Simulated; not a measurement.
WSi2 (space group P6_222)

```
WSi2
1.0
    4.57585     0.00000     0.00000
   -2.28792     3.96280     0.00000
    0.00000     0.00000     6.60345
Si W
6 3
Direct
  0.83619   0.67239   0.50000
  0.16381   0.83619   0.83333
  0.32761   0.16381   0.16667
  0.16381   0.32761   0.50000
  0.83619   0.16381   0.83333
  0.67239   0.83619   0.16667
  0.00000   0.50000   0.16667
  0.50000   0.00000   0.50000
  0.50000   0.50000   0.83333
```

This relaxed cell (volume V₀) is scaled evenly in all directions, its shape held. The atoms relax within the cell's symmetry.

The numbers are results of PBEsol (plane waves to 420 eV, PAW, scalar-relativistic), not measurements. k mesh 8×8×5 (Γ-centred), Fermi-Dirac smearing 0.05 eV. Energies are smeared free energies. Stress and pressure are positive under compression. With the shape held, the modulus is that of even scaling; a crystal free to change shape is softer. At this level the bands of WSi2 touch or barely overlap. Spin-orbit coupling is left out, though W is heavy. This structure of WSi2 comes from the Materials Project and wasn't matched to a measured cell, so whether it has been observed is unchecked; the measured ambient cells at hand have space group No. 139. WSi2 is run without spin polarisation. WSi2 was relaxed with its symmetry unable to fall. ΔE is measured from the relaxed starting cell. The last digit holds for this mesh only.

```csv
V (Å³/atom),ΔE (meV/atom)
11.974,117.7
12.240,72.5
12.506,39.3
12.772,16.8
13.039,4.1
13.305,0.0
13.571,3.8
13.837,14.5
14.103,withheld
14.369,54.3
14.635,82.1
```

Q: Fit a third-order Birch-Murnaghan form (E₀, V₀, B₀, B₀′ free) to the given rows and predict ΔE at V = 14.103.

A: Least squares on the 10 given rows: ΔE = E₀ + (9V₀B₀/16)·y²·[2 + (B₀′ − 4)y], y = (V₀/V)^(2/3) − 1, with V₀ = 13.305 Å³/atom, B₀ = 234.6 GPa (160.2 GPa = 1 eV/Å³; the term in eV is multiplied by 1000), B₀′ = 4.35, E₀ = 0.02 meV/atom; root-mean-square residual 0.04 meV/atom. At 14.103 the fit gives 31.6 meV/atom; the calculation gives 31.6 meV/atom, the same to the digits shown. For the pressure the fit gives -12.0 GPa against the computed -12.0 GPa.

(Under strain, the slope of the energy per volume gives the stress and its curvature an elastic modulus.)
